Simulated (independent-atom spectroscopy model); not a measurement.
# X-ray reflectivity of MgO / Ti / Si

Calculated: specular X-ray reflectivity by Parratt recursion with Névot-Croce roughness and Henke factors; no beam divergence or background; θ is the grazing angle of incidence, not 2θ. Photon energy 6930.3 eV; layers from the top.

| layer | density (g/cm³) | thickness (nm) | roughness of its top (nm) |
| --- | --- | --- | --- |
| MgO | 3.1 | 9.56 | 0.12 |
| Ti | 4 | 1.66 | 0.55 |
| Si | 2.33 | substrate | 0.55 |

(θ (°), log₁₀ R): (0.100, -0.01), (0.150, -0.01), (0.200, -0.02), (0.250, -0.04), (0.300, -0.39), (0.350, -0.74), (0.400, -1.16), (0.450, -1.68), (0.500, -2.30), (0.550, -2.58), (0.600, -2.40), (0.650, -2.29), (0.700, -2.30), (0.750, -2.41), (0.800, -2.61), (0.850, -2.91), (0.900, -3.34), (0.950, -3.77), (1.000, -3.65), (1.050, -3.39), (1.100, -3.25), (1.150, -3.22), (1.200, -3.28), (1.250, -3.42), (1.300, -3.66), (1.350, -4.00), (1.400, -4.34), (1.450, -4.35), (1.500, -4.13), (1.550, -3.97), (1.600, -3.91), (1.650, -3.93), (1.700, -4.02), (1.750, -4.18), (1.800, -4.40), (1.850, -4.62), (1.900, -4.71), (1.950, -4.65), (2.000, -4.54), (2.050, -4.48), (2.100, -4.48), (2.150, -4.53), (2.200, -4.63), (2.250, -4.76), (2.300, -4.88), (2.350, -4.95), (2.400, -4.96), (2.450, -4.94), (2.500, -4.92), (2.550, -4.93)

The reflectivity stays below one half from 0.3° on. Away from its ends the grid shows 5 minima deeper than 0.02 in log₁₀ R, and log₁₀ R is -4.9 at 2.55°.
